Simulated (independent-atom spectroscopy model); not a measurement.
Simulated ion backscattering from a thin film (Rutherford cross sections with L'Ecuyer screening, mean atomic weights, no energy loss or resonances); ideal resolution, and atoms about as light as the ion give no peak. Conditions: 1.5 MeV ⁴He ions, scattering angle 170°.

Problem. Which composition gives this spectrum?

```
energy (keV)  relative intensity
         775                 1.3
         895                 2.1
        1292               100.0
```

In this model the signal per atom, relative to the largest, is 0.0652 for the peak at 775, 0.104 for the peak at 895, 1.00 for the peak at 1292.

A. MgPPd₅
B. Mg₂PPd₁₀
C. Mg₂P₃Pd₄
D. Mg₂PPd₃

Solution. A. Assignments: 775 Mg, 895 P, 1292 Pd. Intensity over signal per atom gives Mg 1.3/0.0652 ≈ 20, P 2.1/0.104 ≈ 20, Pd 100.0/1.00 ≈ 100, in the ratio 1 : 1 : 5.
